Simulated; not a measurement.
## Pt: one structure

An unreduced description of a crystal follows.

```xyz
2
Lattice="-1.0695 -5.7456 3.9845 0.8653 1.6833 -3.6187 3.6081 1.8177 -0.5960" Properties=species:S:1:pos:R:3 pbc="T T T"
Pt     2.8618     1.3463    -1.8712
Pt     1.6924    -0.5445    -0.7261
```

Question: Find the space group, the conventional cell and the occupied Wyckoff positions.

Answer: Cubic, point group m-3m, Pearson symbol cF8, diamond structure; the primitive cell holds 2 atoms. Sites, in one of the equivalent choices of origin:

Space group Fd-3m, origin choice 1 (No. 227); a = 5.775 Å, b = 5.775 Å, c = 5.775 Å, α = 90.00°, β = 90.00°, γ = 90.00°

```tsv
atom	site	symmetry	x	y	z
Pt	8a	-43m	0.0000	0.0000	0.0000
```

Cell and atoms are relaxed ones (PBE, not spin-polarised, no dispersion term). These elements were put into this structure type; it need not be a real phase. Worked out with spglib and pymatgen to 0.01 Å.
